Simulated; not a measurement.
hypothetical SnS$_{2}$ (rutile)

```xyz
6
Lattice="6.2005 0.0000 0.0000 0.0000 6.2005 0.0000 0.0000 0.0000 3.8065" Properties=species:S:1:pos:R:3 pbc="T T T"
Sn     0.0000     0.0000     0.0000
Sn     3.1003     3.1003     1.9033
S      1.9113     1.9113     0.0000
S      5.0115     1.1890     1.9033
S      1.1890     5.0115     1.9033
S      4.2893     4.2893     0.0000
```

Grid over V/V₀ and (c/a)/(c/a)₀, subscript 0 meaning the relaxed cell; the conventional c axis lies along z; no internal relaxation.

Level of theory: PBE (plane waves to 420 eV, PAW, scalar-relativistic). k mesh 6×6×9 (Γ-centred), Fermi-Dirac smearing 0.05 eV. Compression counts positive. As the atoms are clamped, bonds stretch with the cell, which overstates energies and stresses. With partly filled bands, the response to shear is sensitive to the k mesh, so small differences along c/a are uncertain. At this level the bands of SnS2 touch or barely overlap. SnS2 was placed on the rutile prototype; in this space group it isn't among the measured cells at hand, so it is a hypothetical phase, unless it forms under other conditions; the measured ambient cells at hand have space group No. 164. SnS2 was relaxed with its symmetry unable to fall. The PAW data are the program's earlier set. The last digit holds for this mesh only.

Changes of P (GPa) from the point V/V₀ = 1.000, (c/a)/(c/a)₀ = 1.000 when one coordinate moves alone (two changes are said to add if the coupling is within 5 % of the smaller one, nearly so within 20 %):

```json
[
 {"point": "V/V₀ = 1.000, (c/a)/(c/a)₀ = 0.880", "change": "2.74"},
 {"point": "V/V₀ = 1.000, (c/a)/(c/a)₀ = 0.940", "change": "1.13"},
 {"point": "V/V₀ = 0.960, (c/a)/(c/a)₀ = 1.000", "change": "2.94"},
 {"point": "V/V₀ = 0.980, (c/a)/(c/a)₀ = 1.000", "change": "1.38"},
 {"point": "V/V₀ = 1.020, (c/a)/(c/a)₀ = 1.000", "change": "-1.23"},
 {"point": "V/V₀ = 1.040, (c/a)/(c/a)₀ = 1.000", "change": "-2.32"},
 {"point": "V/V₀ = 1.000, (c/a)/(c/a)₀ = 1.060", "change": "-0.80"},
 {"point": "V/V₀ = 1.000, (c/a)/(c/a)₀ = 1.120", "change": "-1.38"}
]
```

Problem. What is the change at V/V₀ = 1.040, (c/a)/(c/a)₀ = 0.940, where both move, and how far is it from the sum?

Solution. The sum of the single changes is -2.32 + (1.13) = -1.19; the calculation gives -1.36, so the coupling contributes -0.17 (under 20 % of the smaller single change, nearly additive).

Problem. What is the change at V/V₀ = 0.960, (c/a)/(c/a)₀ = 0.880, where both move, and how far is it from the sum?

Solution. The sum of the single changes is 2.94 + (2.74) = 5.68; the calculation gives 6.13, so the coupling contributes 0.45 (under 20 % of the smaller single change, nearly additive).

(Under strain, the slope of the energy per volume gives the stress and its curvature an elastic modulus.)
